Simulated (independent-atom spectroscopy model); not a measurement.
Simulated ion backscattering from a thin film (Rutherford cross sections with L'Ecuyer screening, mean atomic weights, no energy loss or resonances); ideal resolution, and atoms about as light as the ion give no peak. Conditions: 2 MeV ⁴He ions, scattering angle 150°.

Task: Which composition gives this spectrum?

```
energy (keV)  relative intensity
        1363                15.4
        1628                22.1
        1655               100.0
        1741                95.5
```

In this model the signal per atom, relative to the largest, is 0.162 for the peak at 1363, 0.464 for the peak at 1628, 0.524 for the peak at 1655, 1.00 for the peak at 1741.

A. K₂Ag₄Ge₃Se₃
B. K₂Ag₂GeSe₈
C. K₂Ag₂GeSe₂
D. K₂Ag₂GeSe₄

Result: D. Assignments: 1363 K, 1628 Ge, 1655 Se, 1741 Ag. Intensity over signal per atom gives K 15.4/0.162 ≈ 95, Ge 22.1/0.464 ≈ 48, Se 100.0/0.524 ≈ 190, Ag 95.5/1.00 ≈ 95, in the ratio 2 : 1 : 4 : 2.
